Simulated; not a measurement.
Mg (A15 (β-W type), space group No. 223) at seven volumes, the unnamed program at the PBEsol level (PAW), scaled uniformly. One row is withheld.

| V (Å³/atom) | P (GPa) |
|---|---|
| 20.950 | 3.99 |
| 21.640 | 2.46 |
| 22.331 | 1.14 |
| 23.021 | 0.00 |
| 23.712 | -0.98 |
| 24.403 | ? |
| 25.093 | -2.56 |

Question: Fit the shown pressures and predict the withheld one.

Answer: Third-order Birch–Murnaghan: P = (3/2)B₀(x^(7/2) − x^(5/2))[1 + (3/4)(B′ − 4)(x − 1)] with x = (V₀/V)^(2/3). Least squares on the six rows gives V₀ = 23.022 Å³/atom, B₀ = 35.18 GPa, B′ = 3.91. At V = 24.403, x = 0.9619 and P = -1.83 GPa. The run itself gave -1.83 GPa.

Space group Pm-3n (A15 (β-W type)). The start of the workflow was typed in or built on a structure type; neither database checked (COD, Materials Project) lists it. It is not the phase usual at ambient conditions (space group No. 194). Symmetry was held in the PBEsol relaxation; its stability against distortions is not shown here.

Potentials: the earlier of the program's two PAW sets. The files were generated under PBE; for other functionals the program regenerates the frozen cores, and for LDA and PBEsol the local potential too.
